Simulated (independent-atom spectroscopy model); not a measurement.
**Microprobe k-ratios of YbZn₂As₂**

Material: YbZn₂As₂, density 7.135 g/cm³ (from a DFT-relaxed cell). k-ratios are calculated against notional pure-element standards by Monte Carlo with 8000 tracks; absorption is included, secondary fluorescence is not, and H to Be give no line.

Input settings:

```yaml
task: "epma"
elements: ["Yb", "Zn", "As"]
counts: [1, 2, 2]
density: 7.135   # g/cm^3
beam_energy: 20.0   # keV
take_off_angle: 40   # deg
```

Beam 20 keV at normal incidence, take-off angle 40°.

```
 line  mass share (%)  k-ratio  k / mass fraction  escaping fraction  mean depth (nm)
Yb Lα            38.1    0.347               0.91               0.96              300
Zn Kα            28.8    0.310               1.08               0.97              290
As Lα            33.0    0.188               0.57               0.34              410
```

Run: 0.80 s of CPU time on 1 thread of Intel(R) Xeon(R) Processor @ 2.60GHz (shared host), peak memory 0.87 GiB. The time includes the standards where they had not yet been cached.
